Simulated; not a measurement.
Nb₃Ir (Cu3Au type), relaxed and computed with several functionals (plane waves, PAW).

```csv
functional,a (Å),ΔH_f (eV/atom),B₀ by P(V) fit (GPa)
r²SCAN,4.089,-0.13,215
PBEsol,4.057,-0.11,222
PBE,?,?,?
```

Q: Fill in the missing entries.

A: 
- PBE, a (Å): 4.102
- PBE, ΔH_f (eV/atom): -0.12
- PBE, B₀ by P(V) fit (GPa): 205

Constructed cells (a structure type filled with these elements, in neither database checked): Nb3Ir, Cu3Au type. Unstable at this level: Nb3Ir, Cu3Au type with r²SCAN; Nb3Ir, Cu3Au type with PBEsol. All cells were relaxed under the symmetry of their starts (and spin orders); stability against distortions was not tested throughout. Named crystals with no word on spin ran without spin polarisation. Scalar-relativistic: spin–orbit coupling is off unless named, which matters more the heavier the elements.

Potentials: the earlier of the program's two PAW sets. The files were generated under PBE; for other functionals the program regenerates the frozen cores, and for LDA and PBEsol the local potential too.

The program is a plane-wave DFT code.

Formation energies count from the lowest solids of the elements computed at the same level, not from gases.
